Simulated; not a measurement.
Au:
```xyz
1
Lattice="0.0000 2.0232 2.0232 2.0232 0.0000 2.0232 2.0232 2.0232 0.0000" Properties=species:S:1:pos:R:3 pbc="T T T"
Au     0.0000     0.0000     0.0000
```

Relaxed with LDA. Special points in fractions of this cell's reciprocal vectors: Γ (0.000, 0.000, 0.000); X (0.500, 0.000, 0.500); U (0.625, 0.250, 0.625); K (0.375, 0.375, 0.750); L (0.500, 0.500, 0.500); W (0.500, 0.250, 0.750).

Problem. List the band energies nearest the Fermi level at these points for the unnamed program at the LDA level (PAW).

Solution. In eV from the Fermi level; about four levels below and three above (degenerate sets whole), none deeper than 8.9 eV; … stands for higher levels left out; points with the same levels are listed once.

```tsv
k	below	above
Γ	-4.98 -4.98 -4.98 -3.36 -3.36	…
X	-7.15 -2.12 -1.75 -1.75	0.74 …
U	-6.19 -4.10 -3.06 -2.23	3.70 …
L	-5.01 -5.01 -2.08 -2.08 -1.28	…
W	-5.48 -5.48 -3.54 -1.74	4.62 …
```

Space group Fm-3m (fcc (Cu type)). Symmetry was held in the LDA relaxation. Spin–orbit coupling is left out wherever it is not named.

Potentials: the earlier of the program's two PAW sets. The files were generated under PBE; for other functionals the program regenerates the frozen cores, and for LDA and PBEsol the local potential too.
